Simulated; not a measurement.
CsHgCl3:
```
CsHgCl3
1.0
    5.39660     0.00000     0.00000
    0.00000     5.39660     0.00000
    0.00000     0.00000     5.39660
Cs Hg Cl
1 1 3
Cartesian
  0.00000   0.00000   0.00000
  2.69830   2.69830   2.69830
  0.00000   2.69830   2.69830
  2.69830   0.00000   2.69830
  2.69830   2.69830   0.00000
```

Relaxed with PBE. Special points in fractions of this cell's reciprocal vectors: Γ (0.000, 0.000, 0.000); X (0.000, 0.500, 0.000); M (0.500, 0.500, 0.000); R (0.500, 0.500, 0.500).

**Question.** List the band energies nearest the Fermi level at these points for PBE (plane waves, PAW).

**Answer.** In eV from the Fermi level; about four levels below and three above (degenerate sets whole), none deeper than 8.9 eV; points with the same levels are listed once.

| k | below | above |
|---|---|---|
| Γ | -1.12 -1.12 -1.12 -0.56 | 5.22 5.80 5.80 |
| X | -1.29 -1.29 -1.25 -1.25 | 2.50 6.39 6.86 |
| M | -1.36 -1.36 -0.83 -0.03 | 3.88 6.50 6.50 |
| R | -0.82 -0.82 -0.82 -0.02 -0.02 | 5.14 5.33 5.33 5.33 |

Space group Pm-3m (cubic perovskite). The workflow started from an entry of the Crystallography Open Database (COD), which files this formula under 2 space groups. Whether it is the stable phase at ambient conditions was not checked. Symmetry was held in the PBE relaxation; its stability against distortions is not shown here. Scalar-relativistic: spin–orbit coupling is off unless named, which matters more the heavier the elements.

Potentials: the later of the program's two PAW sets.
